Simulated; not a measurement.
Input:

Input:
```yaml
crystal:
  lattice:
    - [-1.9329548908, 1.9329548908, 4.9403146023]
    - [1.9329548908, -1.9329548908, 4.9403146023]
    - [1.9329548908, 1.9329548908, -4.9403146023]
  atoms:
    - { symbol: Ca, position: [0.0, 0.0, 0.0] }
    - { symbol: Co, position: [0.25, 0.75, 0.5] }
    - { symbol: Co, position: [0.75, 0.25, 0.5] }
    - { symbol: Si, position: [0.6336182693, 0.6336182693, 0.0] }
    - { symbol: Si, position: [0.3663817307, 0.3663817307, 0.0] }
kpoints:
  mp_grid: { grid: [15, 15, 15] }
hamiltonian:
  xc: r2scan
  pseudopotentials: { kind: paw }
scf:
  occupations: { method: gaussian, width: 0.05 }
relax:
  f_tol: 0.01
  max_steps: 60
  cell: { stress_tol: 0.015 }
output: { eigenvalues: true }
```

Output (shortened):

```
basis.fft_grid_basis auto: the FFT boxes are laid along the combinations [[1, 0, 1], [0, 1, 1], [0, 0, 1]] of the cell's own vectors, 3.866, 3.866 and 5.646 Å …
Pseudopotential: Ca, paw, valence charge 10
Pseudopotential: Co, paw, valence charge 17
Pseudopotential: Si, paw, valence charge 4
Functional definition: r2SCAN
Crystal: 5 atoms, lattice volume = 73.834 Å³
Basis set: ecut = 500 eV, 1871 PW (Γ), FFT grids on a1+a3, a2+a3, a3, exchange–correlation on 120×120×180 points (64 copies of the dense FFT grid, shifted against one another)
Bands: 32, of which v1, the nominal top of the filled ones, is band 26 counted from 1 (25 counted from 0)
Symmetry: 16 space group operations
Space group: I4/mmm (ITA 139), of the structure as read, at distance tolerance 4.2e-5 Å
k-points: 288 of 3375
SCF iter   1: F=—  HF=-13365.512723 eV  |F-HF|=—  |Δ(HF+E_count)|=         —  Δρ=2.10e-2  dr2=2.70e-1  dr2_τ=9.72e-2  ethr=1.77e-3  ⟨swp⟩=7.6  Hψ=43780  notcnv=0
preconditioner: auto → Kerker (q_TF=auto, 2.573 Å⁻¹)
SCF iter   2: F=—  HF=-13365.681572 eV  |F-HF|=—  |Δ(HF+E_count)|=   1.69e-1  Δρ=2.13e-2  dr2=2.00e-1  dr2_τ=1.49e-3  ethr=5.19e-4  ⟨swp⟩=2.6  Hψ=16611  notcnv=0  defer=437
SCF iter   3: F=—  HF=-13365.660237 eV  |F-HF|=—  |Δ(HF+E_count)|=   2.13e-2  Δρ=7.59e-3  dr2=4.17e-2  dr2_τ=3.28e-4  ethr=3.85e-4  ⟨swp⟩=2.2  Hψ=13099  notcnv=0  defer=437
SCF iter   4: F=—  HF=-13365.656830 eV  |F-HF|=—  |Δ(HF+E_count)|=   3.41e-3  Δρ=1.94e-3  dr2=2.93e-3  dr2_τ=9.63e-5  ethr=8.03e-5  ⟨swp⟩=2.0  Hψ=10766  notcnv=0  defer=437
SCF iter   5: F=—  HF=-13365.657126 eV  |F-HF|=—  |Δ(HF+E_count)|=   2.95e-4  Δρ=1.47e-3  dr2=1.15e-3  dr2_τ=6.02e-5  ethr=5.64e-6  ⟨swp⟩=2.4  Hψ=13776  notcnv=0  defer=437
SCF iter   6: F=—  HF=-13365.657068 eV  |F-HF|=—  |Δ(HF+E_count)|=   5.76e-5  Δρ=7.15e-4  dr2=3.12e-4  dr2_τ=2.17e-6  ethr=2.21e-6  ⟨swp⟩=2.0  Hψ=11802  notcnv=0  defer=437
SCF iter   7: F=—  HF=-13365.657059 eV  |F-HF|=—  |Δ(HF+E_count)|=   8.57e-6  Δρ=1.77e-4  dr2=2.31e-5  dr2_τ=1.19e-6  ethr=5.99e-7  ⟨swp⟩=1.2  Hψ=9243  notcnv=0  defer=437
SCF iter   8: F=—  HF=-13365.657065 eV  |F-HF|=—  |Δ(HF+E_count)|=   5.87e-6  Δρ=3.10e-5  dr2=9.11e-7  dr2_τ=3.88e-8  ethr=4.44e-8  ⟨swp⟩=2.2  Hψ=12372  notcnv=0  defer=437
SCF iter   9: F=-13365.657065 eV  HF=-13365.657065 eV  |F-HF|=2.01e-8  |Δ(HF+E_count)|=   1.68e-8  Δρ=1.00e-5  dr2=8.58e-8  dr2_τ=1.78e-9  ethr=1.92e-10  ⟨swp⟩=8.7  Hψ=47161  notcnv=0
SCF 1 converged in 9 iterations: F = -13365.657065 eV  dr2 = 8.58e-8
relax step   1: F+E_penalty+E_count = -13365.65706514 eV  Δ(F+E_penalty+E_count) = +0.000e0 eV  max|allowed force component| = 8.725e-3 eV/Å  Δτ_max = 0.0000 Å  P = -0.021 GPa  Ω = 73.834 Å³  (9 SCF iters, dr2 threshold 1.00e-7 eV, accepted)
Crystal: 5 atoms, lattice volume = 73.843 Å³
iter 1 solved again at ethr=3.18e-9 eV; its pass at ethr=3.10e-3 eV (dr2=1.65e-6 eV) is discarded
SCF iter   1: F=—  HF=-13365.657066 eV  |F-HF|=—  |Δ(HF+E_count)|=         —  Δρ=5.96e-5  dr2=1.80e-6  dr2_τ=1.25e-5  ethr=3.18e-9  ⟨swp⟩=3.0  Hψ=47264  notcnv=0
preconditioner: auto → Kerker (q_TF=auto, 2.573 Å⁻¹)
SCF iter   2: F=—  HF=-13365.657073 eV  |F-HF|=—  |Δ(HF+E_count)|=   7.54e-6  Δρ=5.58e-5  dr2=1.36e-6  dr2_τ=1.06e-8  ethr=3.18e-9  ⟨swp⟩=2.0  Hψ=16706  notcnv=0
SCF iter   3: F=—  HF=-13365.657073 eV  |F-HF|=—  |Δ(HF+E_count)|=   1.05e-7  Δρ=2.79e-5  dr2=5.35e-7  dr2_τ=3.63e-9  ethr=2.62e-9  ⟨swp⟩=2.0  Hψ=12146  notcnv=0
SCF iter   4: F=—  HF=-13365.657073 eV  |F-HF|=—  |Δ(HF+E_count)|=   3.02e-8  Δρ=1.24e-5  dr2=1.20e-7  dr2_τ=3.73e-9  ethr=1.03e-9  ⟨swp⟩=1.0  Hψ=9216  notcnv=0
SCF iter   5: F=—  HF=-13365.657073 eV  |F-HF|=—  |Δ(HF+E_count)|=   3.67e-9  Δρ=3.64e-6  dr2=9.60e-9  dr2_τ=2.18e-10  ethr=2.31e-10  ⟨swp⟩=2.1  Hψ=10865  notcnv=0
SCF iter   6: F=-13365.657073 eV  HF=-13365.657073 eV  |F-HF|=1.64e-11  |Δ(HF+E_count)|=  3.98e-10  Δρ=9.33e-7  dr2=8.62e-10  dr2_τ=2.31e-11  ethr=1.04e-11  ⟨swp⟩=4.0  Hψ=29553  notcnv=0
SCF 2 converged in 6 iterations: F = -13365.657073 eV  dr2 = 8.62e-10
relax step   2: F+E_penalty+E_count = -13365.65707317 eV  Δ(F+E_penalty+E_count) = -8.026e-6 eV  max|allowed force component| = 6.496e-3 eV/Å  Δτ_max = 0.0003 Å  P = -0.020 GPa  Ω = 73.843 Å³  energy of the carried Pulay correction = -2.525e-6 eV  (6 SCF …
Crystal: 5 atoms, lattice volume = 73.838 Å³
iter 1 solved again at ethr=2.98e-9 eV; its pass at ethr=3.10e-3 eV (dr2=1.55e-6 eV) is discarded
SCF iter   1: F=—  HF=-13365.657077 eV  |F-HF|=—  |Δ(HF+E_count)|=         —  Δρ=3.60e-5  dr2=1.48e-6  dr2_τ=2.64e-6  ethr=2.98e-9  ⟨swp⟩=2.0  Hψ=45487  notcnv=0
preconditioner: auto → Kerker (q_TF=auto, 2.573 Å⁻¹)
SCF iter   2: F=—  HF=-13365.657079 eV  |F-HF|=—  |Δ(HF+E_count)|=   1.65e-6  Δρ=2.88e-5  dr2=4.39e-7  dr2_τ=1.11e-8  ethr=2.84e-9  ⟨swp⟩=2.0  Hψ=13206  notcnv=0
SCF iter   3: F=—  HF=-13365.657079 eV  |F-HF|=—  |Δ(HF+E_count)|=   2.19e-8  Δρ=3.76e-5  dr2=1.11e-6  dr2_τ=3.34e-9  ethr=8.45e-10  ⟨swp⟩=2.2  Hψ=13745  notcnv=0  recentre
SCF iter   4: F=—  HF=-13365.657079 eV  |F-HF|=—  |Δ(HF+E_count)|=   1.03e-7  Δρ=7.23e-6  dr2=2.41e-8  dr2_τ=2.65e-9  ethr=8.45e-10  ⟨swp⟩=2.0  Hψ=11967  notcnv=0
SCF iter   5: F=—  HF=-13365.657079 eV  |F-HF|=—  |Δ(HF+E_count)|=  8.17e-10  Δρ=3.91e-6  dr2=7.16e-9  dr2_τ=2.85e-10  ethr=4.63e-11  ⟨swp⟩=2.0  Hψ=12903  notcnv=0
SCF iter   6: F=—  HF=-13365.657079 eV  |F-HF|=—  |Δ(HF+E_count)|=  7.71e-10  Δρ=2.39e-6  dr2=3.03e-9  dr2_τ=2.17e-11  ethr=1.38e-11  ⟨swp⟩=2.0  Hψ=16698  notcnv=0
SCF iter   7: F=-13365.657079 eV  HF=-13365.657079 eV  |F-HF|=3.53e-10  |Δ(HF+E_count)|=  2.89e-10  Δρ=8.91e-7  dr2=5.09e-10  dr2_τ=7.19e-12  ethr=3.30e-12  ⟨swp⟩=4.0  Hψ=29364  notcnv=0
SCF 3 converged in 7 iterations: F = -13365.657079 eV  dr2 = 5.09e-10
relax step   3: F+E_penalty+E_count = -13365.65707860 eV  Δ(F+E_penalty+E_count) = -5.432e-6 eV  max|allowed force component| = 7.977e-4 eV/Å  Δτ_max = 0.0005 Å  P = +0.008 GPa  Ω = 73.838 Å³  energy of the carried Pulay correction = -7.842e-7 eV  (7 SCF …
Crystal: 5 atoms, lattice volume = 73.838 Å³
iter 1 solved again at ethr=3.90e-6 eV; its pass at ethr=3.10e-3 eV (dr2=2.03e-3 eV) is discarded
SCF iter   1: F=—  HF=-13365.657074 eV  |F-HF|=—  |Δ(HF+E_count)|=         —  Δρ=5.66e-6  dr2=1.06e-8  dr2_τ=1.00e-8  ethr=3.90e-6  ⟨swp⟩=2.1  Hψ=60536  notcnv=0
preconditioner: auto → Kerker (q_TF=auto, 2.573 Å⁻¹)
SCF iter   2: F=—  HF=-13365.657079 eV  |F-HF|=—  |Δ(HF+E_count)|=   5.25e-6  Δρ=3.19e-6  dr2=5.50e-9  dr2_τ=6.49e-9  ethr=2.04e-11  ⟨swp⟩=4.0  Hψ=28113  notcnv=0
SCF iter   3: F=—  HF=-13365.657079 eV  |F-HF|=—  |Δ(HF+E_count)|=  1.75e-10  Δρ=2.03e-6  dr2=1.20e-9  dr2_τ=1.24e-9  ethr=1.06e-11  ⟨swp⟩=2.0  Hψ=11875  notcnv=0
SCF iter   4: F=—  HF=-13365.657079 eV  |F-HF|=—  |Δ(HF+E_count)|=  4.00e-11  Δρ=1.28e-6  dr2=4.70e-10  dr2_τ=4.45e-10  ethr=2.31e-12  ⟨swp⟩=1.0  Hψ=9221  notcnv=0
SCF iter   5: F=—  HF=-13365.657079 eV  |F-HF|=—  |Δ(HF+E_count)|=  6.73e-11  Δρ=2.54e-7  dr2=3.29e-11  dr2_τ=3.10e-12  ethr=1.00e-12  ⟨swp⟩=2.1  Hψ=14575  notcnv=0
SCF iter   6: F=—  HF=-13365.657079 eV  |F-HF|=—  |Δ(HF+E_count)|=  9.09e-12  Δρ=1.66e-7  dr2=1.23e-11  dr2_τ=7.22e-12  ethr=1.00e-12  ⟨swp⟩=1.0  Hψ=9216  notcnv=0
SCF iter   7: F=—  HF=-13365.657079 eV  |F-HF|=—  |Δ(HF+E_count)|=  1.82e-12  Δρ=9.61e-8  dr2=4.56e-12  dr2_τ=5.87e-13  ethr=1.00e-12  ⟨swp⟩=4.1  Hψ=39323  notcnv=0
SCF iter   8: F=-13365.657079 eV  HF=-13365.657079 eV  |F-HF|=3.64e-12  |Δ(HF+E_count)|=  3.64e-12  Δρ=2.53e-8  dr2=3.00e-13  dr2_τ=1.08e-14  ethr=1.00e-12  ⟨swp⟩=5.0  Hψ=35948  notcnv=0
SCF 4 converged in 8 iterations: F = -13365.657079 eV  dr2 = 3.00e-13
relax step   4: F+E_penalty+E_count = -13365.65707921 eV  Δ(F+E_penalty+E_count) = -6.121e-7 eV  max|allowed force component| = 8.029e-4 eV/Å  Δτ_max = 0.0000 Å  P = +0.008 GPa  Ω = 73.838 Å³  stress off target by 8.31e-3 GPa  SCF on the basis re-selected at …
basis re-selected at this cell: Δ(F+E_penalty+E_count) = -6.121e-7 eV, ΔP =  0.000 GPa vs the last step
the relaxation is at rest under the 16 symmetry operations that the run kept from its start: a minimum is not shown …
SCF converged after 8 iterations
Free energy (F): -13365.657079 eV
Harris-Foulkes:  -13365.657079 eV  (|F-HF|=3.64e-12)
Internal energy: -13365.655289 eV  (E = F + TS)
E sigma→0 (E₀):  -13365.656184 eV
Entropy (-TS):   -0.001790 eV (-0.358 meV/atom)
Fermi energy:    12.199833 eV
--- Per-component energies (eV) ---
  E_band       = -790.098619
  E_kinetic    = 1282.123227
  E_local      = -8997.834547  (includes V_loc(G=0)·N_el)
  E_nonlocal   = 1026.149304
  E_hartree    = 3850.761765
  E_xc         = -559.948567
  E_vxc        = -761.006238  (∫ρ·V_xc dr)
  E_paw        = -4952.797327  (= ΣΔE_a)
  E_vpaw       = -1086.791687  (= ΣTr[D̂ρ^β])
  E_aug_tail   = 0.000072  (compensation charges beyond the density's cutoff)
  E_vtau       = 45.737657  (kinetic-family band-sum trace: ∫τ·v_τ [+ j·A + Jᵃ·Aᵃ] dr)
  E_ewald      = -5013.145272
  E_core_change = -0.963944  (= ΣΔE_core)
  E_smearing   = -0.001790  (= −TS)
  E_closure    = 0.000000  (closes the sum)
  Σ components = -13365.657079   (vs F -13365.657079, Δ=0.00e0)
  [band-id]    e_kinetic+e_local+e_nonlocal+2·e_hartree+e_vxc+e_vpaw+e_augmentation_tail+e_vtau = -790.098683   (vs E_band -790.098619, Δ=-6.39e-5)
--- Forces (eV/Å), atoms counted from 1 ---
  atom   1  Ca     0.00000000     0.00000000     0.00000000
  atom   2  Co     0.00000000     0.00000000     0.00000000
  atom   3  Co     0.00000000     0.00000000     0.00000000
  atom   4  Si     0.00000000     0.00000000    -0.00080286
  atom   5  Si     0.00000000     0.00000000     0.00080286
  max |Σ_I F_I| component: 7.63e-17 eV/Å
--- Stress (GPa, compression-positive) ---
        0.007220       0.000000       0.000000
        0.000000       0.007220       0.000000
        0.000000       0.000000       0.008310
  P = ⅓ Tr σ = 0.0076 GPa (0.076 kbar)
--- Band table (eV; the first three rows and the last of 288) ---
  k-point 0: bands = ["-86.0942", "-86.0834", "-48.0534", "-48.0534", "-47.9898", "-47.9898", "-47.7826", "-47.7689", "-29.6515", "-9.8471", "-9.8471", "-9.8113", "0.8721", "5.1116", "6.6503", "8.8856", "8.8856", "9.2124", "9.2927", "10.1646", "10.1646", …
  k-point 1: bands = ["-86.0940", "-86.0836", "-48.0537", "-48.0504", "-47.9930", "-47.9896", "-47.7823", "-47.7692", "-29.6509", "-9.8530", "-9.8513", "-9.8100", "0.9604", "5.1037", "6.7224", "8.7760", "8.9039", "9.2304", "9.3488", "9.9752", "10.2031", …
  k-point 2: bands = ["-86.0933", "-86.0843", "-48.0547", "-48.0419", "-48.0017", "-47.9889", "-47.7814", "-47.7700", "-29.6492", "-9.8690", "-9.8632", "-9.8062", "1.2171", "5.0857", "6.9143", "8.5296", "8.9556", "9.2882", "9.4418", "9.4604", "10.2929", …
  k-point 287: bands = ["-86.0941", "-86.0835", "-48.0527", "-48.0527", "-47.9906", "-47.9905", "-47.7825", "-47.7691", "-29.6509", "-9.8526", "-9.8463", "-9.8257", "2.0694", "2.7198", "7.4572", "8.9433", "8.9669", "9.3392", "9.6236", "9.7279", "9.8658", …
--- Relaxed structure (3 steps of the walk, 3 accepted, 1 SCFs on fresh bases) ---
  F+E_penalty+E_count = -13365.65707921 eV   max|allowed force component| = 8.029e-4 eV/Å   (the final SCF, on the basis selected at the relaxed cell)
  cell:  # Å, volume = 73.8381 Å³
    - [-1.93256400237672, 1.93256400237672, 4.94257167713227]
    - [1.93256400237672, -1.93256400237672, 4.94257167713227]
    - [1.93256400237672, 1.93256400237672, -4.94257167713227]
  atoms:
    - { symbol: Ca, position: [0.0, 0.0, 0.0] }
    - { symbol: Co, position: [0.24999999999999997, 0.75, 0.49999999999999994] }
    - { symbol: Co, position: [0.75, 0.24999999999999997, 0.49999999999999994] }
    - { symbol: Si, position: [0.6337027207282219, 0.6337027207282219, 0.0] }
    - { symbol: Si, position: [0.3662972792717782, 0.3662972792717782, 0.0] }
```

Cost: about 5 core-minutes (a rough figure) on shared cores.

The workflow started from a Materials Project entry (that database holds measured and hypothetical structures alike); the Crystallography Open Database copy checked does not list it. Whether it is the stable phase at ambient conditions was not checked. The cell was relaxed with r²SCAN under the symmetry of its start; its stability against distortions is not shown here. No spin polarisation was allowed.

Potentials: the later of the program's two PAW sets.

The program is a plane-wave DFT code.
